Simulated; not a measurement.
Given:

Nb:
```xyz
1
Lattice="-1.6350 1.6350 1.6350 1.6350 -1.6350 1.6350 1.6350 1.6350 -1.6350" Properties=species:S:1:pos:R:3 pbc="T T T"
Nb     0.0000     0.0000     0.0000
```

This is the PBEsol-relaxed structure.

**Question.** All from PBEsol (plane waves, PAW), unless another level is named. Give the density of states at the Fermi level.

**Answer.** 1.4 states/eV per atom (mean over ±0.08 eV).

**Question.** And the gap with spin–orbit coupling?

**Answer.** none (metallic).

Space group Im-3m (bcc (W type)). The PBEsol relaxation kept the symmetry of its start. No spin polarisation was allowed. Scalar-relativistic: spin–orbit coupling is off unless named, which matters more the heavier the elements.

Potentials: the earlier of the program's two PAW sets. The files were generated under PBE; for other functionals the program regenerates the frozen cores, and for LDA and PBEsol the local potential too.
